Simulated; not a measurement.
## Relaxing a structure of ZrC

The start is a relaxed ZrC cell, doubled along one cell vector, shaken by Gaussian noise of σ = 0.08 Å a coordinate. The structure is fully relaxed (lattice and positions, P = 0) with PBE (plane waves to 420 eV, PAW, scalar-relativistic). First-step values are on the input's coarse k-mesh.

Input (later rounds restart from its end on a renewed k-mesh):
Input:
```yaml
crystal:
  lattice:
    - [-3.2324767684, 3.2324767684, 11.4093388718]
    - [1.6162383842, -1.6162383842, 5.7046694359]
    - [1.6162383842, 1.6162383842, -5.7046694359]
  atoms:
    - { symbol: Zr, position: [0.379793987, 0.2496294216, 0.4777316662] }
    - { symbol: Zr, position: [0.8811093721, 0.2318503489, 0.5051075801] }
    - { symbol: Zr, position: [0.014159949, -0.0031578221, -0.0133060341] }
    - { symbol: Zr, position: [0.4835011647, -0.0420312565, -0.0567917574] }
    - { symbol: C, position: [0.2529763293, 0.5300611223, 0.0362756633] }
    - { symbol: C, position: [0.7654976235, 0.5310238457, 0.0820987149] }
    - { symbol: C, position: [0.1200028294, 0.7344248111, 0.4938226491] }
    - { symbol: C, position: [0.6451261779, 0.766563109, 0.5620461095] }
basis: { ecutwfc: 420, ecutrho_ratio: 4, xc_grid: 2, fft_grid_basis: typed }
kpoints: { mp_grid: { grid: [4, 7, 10] } }
hamiltonian:
  xc: pbe
  dispersion: none
  pseudopotentials: { kind: paw }
scf: { occupations: { method: fermi_dirac, width: 0.05 } }
relax: { f_tol: 0.01, max_steps: 100, cell: { stress_tol: 0.02 } }
output: { forces: true, stress: true }
```

### Question
What is the largest force in the starting geometry, and on which atom (counted from 1)?

### Answer
About 2.9 eV/Å, on Zr4 (atoms numbered as listed).

### Question
By how much does the energy per atom fall from start to end?

### Answer
1.10 eV/atom.

### Question
How does the volume change?

### Answer
-12.4 %, from 14.90 to 13.05 Å³/atom.

### Question
Is the parent structure recovered?

### Answer
It does not go back: it reaches Fm-3m (No. 225), rock salt type, 0.98 eV/atom below the parent.

### Question
How do the shortest distances between atoms change?

### Answer
The closest pairs of elements (up to four, under 3.6 Å), start → end: C–Zr 2.08 → 2.35 Å; Zr–Zr 3.01 → 3.33 Å; C–C 3.10 → 3.33 Å.

### Question
Give the final cell and atomic positions.

### Answer

```cif
data_C4Zr4
_chemical_formula_sum 'Zr4 C4'
_space_group_name_H-M_alt 'Fm-3m'
_space_group_IT_number 225
_space_group_name_Hall '-F 4 2 3'
_cell_length_a 4.70874
_cell_length_b 4.70874
_cell_length_c 4.70874
_cell_angle_alpha 90.000
_cell_angle_beta 90.000
_cell_angle_gamma 90.000
loop_
_atom_site_label
_atom_site_type_symbol
_atom_site_symmetry_multiplicity
_atom_site_Wyckoff_symbol
_atom_site_fract_x
_atom_site_fract_y
_atom_site_fract_z
_atom_site_occupancy
Zr1 Zr 4 a 0.00000 0.00000 0.00000 1
C1 C 4 b 0.50000 0.50000 0.50000 1
```
(The calculation used a cell of 2 atoms; values per cell refer to that cell.)

Final values are on a 17×17×17 k-mesh of the relaxed cell. No spin polarisation in the result.

Of the parent cell (I4₁/amd (No. 141)): it is a generated cell of ZrC: the first start was made by placing the elements on the sites of a structure type, and the end was not matched to a known phase here, so it may be hypothetical. Known forms of ZrC include space group No. 225.
